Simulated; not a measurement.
InAs (rock salt, Fm-3m) at seven volumes, PBE (plane waves, PAW), scaled uniformly. One row is withheld.

```csv
V (Å³/atom),P (GPa)
21.628,7.17
22.341,4.37
23.054,1.99
23.767,0.00
24.480,?
25.193,-3.07
25.906,-4.24
```

Question: Fit the shown pressures and predict the withheld one.

Answer: P = (3/2)B₀(x^(7/2) − x^(5/2))[1 + (3/4)(B′ − 4)(x − 1)] with x = (V₀/V)^(2/3). Least squares on the six rows gives V₀ = 23.769 Å³/atom, B₀ = 60.6 GPa, B′ = 4.80. At V = 24.480, x = 0.9805 and P = -1.66 GPa. The run itself gave -1.67 GPa.

The cell is a constructed one: a structure type filled with these elements; the Crystallography Open Database copy checked does not list it. It is not the phase usual at ambient conditions (space group No. 216). Symmetry was held in the PBE relaxation; of distortions, only those at the zone centre were tested. The volume moved by 17 % from the start of the relaxation.

Potentials: the later of the program's two PAW sets.
